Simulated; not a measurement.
The relaxed structure here is a generated cell of TiAl: the first start was made by a random draw of sites in a space group, and the end was not matched to a known phase here, so it may be hypothetical. Known forms of TiAl include space group No. 123.

A relaxed structure of TiAl. Calculation: PBEsol (plane waves to 420 eV, PAW, scalar-relativistic).

```xyz
8
Lattice="4.5833 0.0000 0.0000 -2.2916 3.9692 0.0000 0.0000 0.0000 10.1902" Properties=species:S:1:pos:R:3 pbc="T T T"
Al     2.2916     1.3231     2.5476
Al     0.0000     2.6461     7.6427
Al     0.0000     0.0000     0.0000
Al     0.0000     0.0000     5.0951
Ti     0.0000     0.0000     2.5476
Ti     0.0000     0.0000     7.6427
Ti     0.0000     2.6461     2.5476
Ti     2.2916     1.3231     7.6427
```

Task: Find the space group and the Wyckoff positions (tolerance 0.01 Å).

Result: Space group P6₃/mmc (No. 194); a = b = 4.583 Å, c = 10.190 Å, α = β = 90.00°, γ = 120.00°

```tsv
atom	site	symmetry	x	y	z
Al	2d	-6m2	0.6667	0.3333	0.2500
Al	2a	-3m.	0.0000	0.0000	0.0000
Ti	2b	-6m2	0.0000	0.0000	0.2500
Ti	2c	-6m2	0.3333	0.6667	0.2500
```

Task: Give the shortest distances between elements (the closest pairs, up to four, under 3.6 Å).

Result: Al–Ti 2.55 Å; Ti–Ti 2.65 Å.

```json
{
 "volume_per_atom": "23.17 Å³",
 "band_gap": "no gap (metallic)",
 "Density of states at the Fermi level": "about 2.2 states/eV/atom (0.05 eV Fermi–Dirac broadening, 12×12×5 k-mesh)"
}
```

No spin polarisation in the result. A magnetic state may lie lower.

The run could not lose the symmetry of its start, so the end can be a saddle point.

All atoms sit on sites fixed by symmetry, so only the cell could relax.
